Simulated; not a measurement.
CmSb in the NiAs-type structure

Level of theory: DFT, PBE, scalar-relativistic, collinear spin; plane waves to 420 eV with PAW datasets, 10×10×6 k-mesh, Gaussian smearing of 0.05 eV. The datasets are the program's generated set soft_2.

```yaml
crystal:
  lattice:
    - [4.43229, 0.00000, 0.00000]
    - [-2.21614, 3.83847, 0.00000]
    - [0.00000, 0.00000, 7.62895]
  atoms:
    - { symbol: Cm, position: [0.00000, 0.00000, 0.00000] }
    - { symbol: Cm, position: [0.00000, 0.00000, 0.50000] }
    - { symbol: Sb, position: [0.33333, 0.66667, 0.25000] }
    - { symbol: Sb, position: [0.66667, 0.33333, 0.75000] }
```

This is a trial structure: such lanthanide and actinide compounds mostly take the rock-salt structure.

The geometry is fixed. Moments are started on Cm in several ways. Signs follow the order of those atoms. q is the propagation vector of an order in a doubled cell, in units of this cell's reciprocal vectors; doubled cells take an equivalent mesh or are counted from a ferromagnetic run in the same cell, unless said otherwise. Energies count from the first row, the state in which the cell was relaxed.

The starts:
- ferromagnetic
- no spin polarisation
- antiferromagnetic in the cell, signs +-
- antiparallel, q = (0, 0, 1/2), signs ++--
- antiparallel, q = (0, 1/2, 0), signs ++--

(1) Which start ends lowest?

Answer:

(1) Lowest: ferromagnetic.

| start | largest typed moment (μB) | ΔE (meV/atom) | gap on the mesh (eV) | P (GPa) | final spin moments (μB) |
| --- | --- | --- | --- | --- | --- |
| ferromagnetic | 7.49 | 0.0 | metal | 0.0 | Cm 6.81; Sb -0.09 |
| no spin polarisation | 0.00 | 2658.6 | metal | -4.0 | none |
| antiferromagnetic in the cell, signs +- | 7.00 | 19.7 | metal | 0.4 | Cm 6.78, -6.78 |
| antiparallel, q = (0, 0, 1/2), signs ++-- | 7.00 | 9.8 | metal | 0.1 | Cm 6.81, -6.81; Sb -0.08, 0.08 |
| antiparallel, q = (0, 1/2, 0), signs ++-- | 7.00 | 12.3 | metal | 0.3 | Cm 6.78, -6.78 |

The program noted a lower state or an instability beside: antiferromagnetic in the cell, signs +-; antiparallel, q = (0, 0, 1/2), signs ++--; antiparallel, q = (0, 1/2, 0), signs ++--. The lower rows of the table may be what it saw.

The row without spin polarisation prices the pairing of the open shell's electrons, not a magnetic ordering energy.

Only orders that fit these small cells were tried, so the real crystal's order may be another.

Hund's first rule gives Cm³⁺ with 7 f electrons 7 unpaired spins, a spin moment of 7 μB; the run has 6.81 μB on Cm (atomic spheres) and 7.19 f electrons on orthogonalised orbitals. The moment is close to the ion's, so in this run the shell is localised and nearly fully polarised.

Without a U the 5f levels of Cm lie too near the Fermi level, so their share of the states there, and what hangs on it, is overstated. Spin–orbit coupling, which matters for such heavy elements, is left out. Site moments are of spin, integrated over atomic spheres.

A lower state of the open shells can't be excluded.

Cost: 7 of the runs behind this (inputs of 4 to 8 atoms) needed 13 s to 2.4 min of wall time each (median 58 s), on 2 threads (processor not recorded). For example: PBE single point (5 runs, 4 to 8 atoms), 13 s to 2.4 min each; PBE fixed-volume relaxation (4 atoms), 58 s. The times give a sense of scale, and aren't a controlled comparison. The program was a development build.
